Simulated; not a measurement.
Question: ScPt3 (Cu3Au type, Pm-3m) is relaxed with DFT-LDA with PAW potentials. What lattice parameters of the conventional cell result?

Answer: a = 3.922 Å.

The first step of the workflow began from a Materials Project structure, measured or hypothetical; the Crystallography Open Database files this formula in space group No. 221, but the cells were not matched. Its standing as an ambient phase is unchecked. Symmetry was held in the LDA relaxation; its stability against distortions is not shown here. The run is not spin-polarised. Scalar-relativistic: spin–orbit coupling is off unless named, which matters more the heavier the elements.

Potentials: the later of the program's two PAW sets.
